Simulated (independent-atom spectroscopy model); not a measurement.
Microprobe k-ratios of Co₂P₂O₇

Material: Co₂P₂O₇, density 3.877 g/cm³ (from a cell in the Crystallography Open Database). k-ratios are calculated against notional pure-element standards by Monte Carlo with 8000 tracks; absorption is included, secondary fluorescence is not, and H to Be give no line. Absorption of lines under 1 keV comes from tables that are poor there, so their k-ratios are uncertain by tens of per cent; lines near an edge of the matrix are ill-defined too.

Beam 20 keV at normal incidence, take-off angle 40°.

```
 line  mass share (%)  k-ratio  k / mass fraction  escaping fraction  mean depth (nm)
Co Kα            40.4    0.360               0.89               0.98              610
 P Kα            21.2    0.155               0.73               0.64              780
 O Kα            38.4    0.192               0.50               0.23              840
```

Run: 0.87 s of CPU time on 1 thread of Intel(R) Xeon(R) Processor @ 2.60GHz (shared host), peak memory 0.87 GiB. The time includes the standards where they had not yet been cached.
